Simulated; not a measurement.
Ge (β-Sn type, I4_1/amd) at seven volumes, the unnamed program at the LDA level (PAW), shape and atoms relaxed at each. One row is withheld.

```json
[
 {"V (Å³/atom)": "16.280", "P (GPa)": "10.00"},
 {"V (Å³/atom)": "16.816", "P (GPa)": "6.09"},
 {"V (Å³/atom)": "17.353", "P (GPa)": "2.78"},
 {"V (Å³/atom)": "17.890", "P (GPa)": "0.00"},
 {"V (Å³/atom)": "18.426", "P (GPa)": "?"},
 {"V (Å³/atom)": "18.963", "P (GPa)": "-4.24"},
 {"V (Å³/atom)": "19.500", "P (GPa)": "-5.88"}
]
```

Problem. Fit the shown pressures and predict the withheld one.

Solution. P = (3/2)B₀(x^(7/2) − x^(5/2))[1 + (3/4)(B′ − 4)(x − 1)] with x = (V₀/V)^(2/3). Least squares on the six rows gives V₀ = 17.893 Å³/atom, B₀ = 84.2 GPa, B′ = 4.85. At V = 18.426, x = 0.9806 and P = -2.30 GPa. The run itself gave -2.32 GPa.

This is a known high-pressure phase of the composition, computed here without thermal motion, from compression through zero pressure to tension. Symmetry was held in the LDA relaxation; of distortions, only those at the zone centre were tested.

Potentials: the later of the program's two PAW sets.
